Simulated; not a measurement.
According to plane-wave PAW PBE, CaGaN in the tetragonal phase (P4/nmm; Ca on 2c, Ga on 2c, N on 2c) relaxes to a = 3.590 Å, c = 7.564 Å. Ca has 5 nearest neighbours from 2.41 Å (square pyramidal). Its formation energy from the elements is -0.70 eV/atom, with no fitted shifts.

Electronic character: metallic (no gap).

The workflow started from a Materials Project entry (that database holds measured and hypothetical structures alike); the Crystallography Open Database files this formula in space group No. 129, but the cells were not matched. Its standing as an ambient phase is unchecked. The cell was relaxed with PBE under the symmetry of its start; its stability against distortions is not shown here. The references are the lowest solids computed at this level, not always the standard phases (solids in place of the gases). Scalar-relativistic: spin–orbit coupling is off unless named, which matters more the heavier the elements.

Potentials: the later of the program's two PAW sets.
